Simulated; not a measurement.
Ca₂RuO₄:
```
Ca2RuO4
1.0
    6.23671    -2.63948     0.00000
    6.23671     2.63948     0.00000
    0.00000     0.00000     5.28076
Ca Ru O
4 2 8
Direct
  0.65314   0.65314   0.00000
  0.34686   0.34686   0.00000
  0.84686   0.84686   0.50000
  0.15314   0.15314   0.50000
  0.00000   0.00000   0.00000
  0.50000   0.50000   0.50000
  0.33463   0.33463   0.50000
  0.66537   0.66537   0.50000
  0.16537   0.16537   0.00000
  0.83463   0.83463   0.00000
  0.18315   0.81685   0.68341
  0.81685   0.18315   0.31659
  0.31685   0.68315   0.18341
  0.68315   0.31685   0.81659
```
The run started spin-polarised and ended ferromagnetic.

Relaxed with r²SCAN. Special points in fractions of this cell's reciprocal vectors: Γ (0.000, 0.000, 0.000); Y (0.500, 0.500, 0.000); F0 (0.295, 0.705, 0.000); Δ0 (-0.295, 0.295, 0.000); Z (0.000, 0.000, 0.500); B0 (-0.295, 0.295, 0.500); G0 (0.295, 0.705, 0.500); T (0.500, 0.500, 0.500); S (0.000, 0.500, 0.000); R (0.000, 0.500, 0.500).

Task: List the band energies nearest the Fermi level at these points for plane-wave PAW r²SCAN.

Result: In eV from the Fermi level; about four levels below and three above (degenerate sets whole), none deeper than 8.9 eV; points with the same levels are listed once.

```tsv
k	below	above
Γ ↑	-1.64 -1.48 -0.41 -0.35	1.54 1.82 3.28
Y ↑	-1.28 -1.25 -0.43 -0.37	1.53 2.10 2.95
F0 ↑	-1.12 -1.05 -0.95 -0.93	2.73 2.74 2.85
Z ↑	-1.16 -1.16 -1.14 -1.14	2.60 2.60 3.47 3.47
B0 ↑	-1.09 -1.09 -0.57 -0.57	1.98 1.98 4.06 4.06
T ↑	-1.17 -1.17 -0.98 -0.98	2.90 2.90 3.43 3.43
S ↑	-1.16 -1.16 -1.13 -1.13	2.74 2.74 3.46 3.46
R ↑	-1.12 -1.12 -0.55 -0.55	1.93 1.93 4.05 4.05
Γ ↓	-2.24 -1.51 -0.70 -0.62	0.29 1.15 1.20
Y ↓	-2.16 -1.51 -0.28 -0.24	0.28 1.13 1.18
F0 ↓	-2.74 -2.53 -2.43 -0.09	0.16 0.17 0.41
Z ↓	-2.72 -2.72 -2.53 -2.53	0.12 0.12 0.25 0.25
B0 ↓	-2.67 -2.67 -0.36 -0.36	0.62 0.62 0.99 0.99
T ↓	-2.77 -2.77 -2.32 -2.32	0.12 0.12 0.37 0.37
S ↓	-2.60 -2.60 -2.46 -2.46	0.16 0.16 0.25 0.25
R ↓	-2.77 -2.77 -0.40 -0.40	0.59 0.59 1.01 1.01
```

Space group Cmce. The workflow started from a Materials Project entry (that database holds measured and hypothetical structures alike); the Crystallography Open Database copy checked does not list it. COD files the formula under space group No. 61, so this cell is another polymorph or a model. Whether it is the stable phase at ambient conditions was not checked. The r²SCAN relaxation kept the symmetry of its start; its stability against distortions is not shown here. The final state is ferromagnetic, the only order run, not a proven ground state. Other orbital occupations within this spin state were not tried. No Hubbard U is applied. Scalar-relativistic: spin–orbit coupling is off unless named, which matters more the heavier the elements.

Potentials: the later of the program's two PAW sets.
